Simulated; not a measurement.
A starting guess for ZrGeO:

```
CELL_PARAMETERS angstrom
      3.49160     0.00000     0.00000
      0.00000     3.49160     0.00000
      0.00000     0.00000     7.97460
ATOMIC_POSITIONS crystal
  Zr 0.00000 0.50000 0.73083
  Zr 0.50000 0.00000 0.26917
  Ge 0.00000 0.00000 0.00000
  Ge 0.50000 0.50000 0.00000
  O  0.50000 0.00000 0.62254
  O  0.00000 0.50000 0.37746
```

### Question
What pressure and largest force component does r²SCAN (plane waves, PAW) find here?

### Answer
-12.6 GPa and 4.10 eV/Å.

### Question
Cell and atoms are relaxed under the start's symmetry. What changes?

### Answer
The volume shrinks by 13.3 % and the energy changes by -401 meV/atom; space group P4/nmm. Structure at the end of this first relaxation, on a coarse k-mesh:
```
CELL_PARAMETERS angstrom
      3.40124     0.00000     0.00000
      0.00000     3.40124     0.00000
      0.00000     0.00000     7.29035
ATOMIC_POSITIONS crystal
  Zr 0.00000 0.50000 0.68622
  Zr 0.50000 0.00000 0.31378
  Ge 0.00000 0.00000 0.00000
  Ge 0.50000 0.50000 0.00000
  O  0.50000 0.00000 0.60720
  O  0.00000 0.50000 0.39280
```

The start of the workflow was typed in or built on a structure type; neither database checked (COD, Materials Project) lists it. Whether it is the stable phase at ambient conditions was not checked. Symmetry was held in the r²SCAN relaxation; whether a distortion lowers the energy is not shown. The run is not spin-polarised.

Potentials: the earlier of the program's two PAW sets. The files were generated under PBE; for other functionals the program regenerates the frozen cores, and for LDA and PBEsol the local potential too.
